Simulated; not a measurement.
A relaxed cell of SnGeSe2 is given with its symmetry left out. The cell was found from a structure generator's guess, not taken from experiment.

Theory: DFT PBE, scalar-relativistic, plane waves, PAW. Cutoff 420 eV, Γ-centred mesh, Gaussian smearing, no spin polarisation.

```
Sn Ge Se
1.0
     5.72806    0.00000    0.00000
     0.00000    5.72806    0.00000
     0.00000    0.00000    2.99567
Sn Ge Se
1 1 2
Direct
  0.00000 0.00000 0.50000
  0.50000 0.50000 0.50000
  0.00000 0.50000 0.50000
  0.50000 0.00000 0.50000
```

The zero of energy is the elements' standard structures at the same level; no fitted shifts are applied. The references include grey tin.

**Question.** Find its symmetry and describe it.

**Answer.** P4/mmm (No. 123). Conventional cell: a = 5.728 Å, c = 2.996 Å. Sn is surrounded by 4 Se at 2.86 Å and 2 Sn at 3.00 Å; around Ge lie 4 Se at 2.86 Å and 2 Ge at 3.00 Å; Se has 2 Ge at 2.86 Å, 2 Sn at 2.86 Å and 2 Se at 3.00 Å.

**Question.** What is its formation energy per atom?

**Answer.** −0.08 eV/atom.

**Question.** Is it a metal?

**Answer.** Yes, bands cross the Fermi level on the 8×8×14 mesh.

The last run used an 8×8×14 mesh (in the run's order of axes) for its 4-atom cell and Gaussian smearing of 0.10 eV. The reference form of Se is held partly by dispersion forces, which this level lacks. A structure relaxed within its symmetry needn't be a true minimum. Another cell of SnGeSe2 relaxed alike, in P4/mmm, lies 212 meV/atom lower, so this cell isn't the stable form at this level.

Wall-clock times with 4 atoms in the input, where recorded: PBE single point, 14 s; PBE cell relaxation (4 runs), 89 s to 5.5 min each. They ran on one thread of Intel Xeon at 2.5 GHz (Skylake/Cascade Lake). Launch command: `dft run input.yaml --threads 1 --pin off --max-ram 2560MiB --backend cpu --events-out ev --progress --plain --runs-dir out`. This isn't a like-for-like benchmark. The hosts were shared, and the program was a development build.
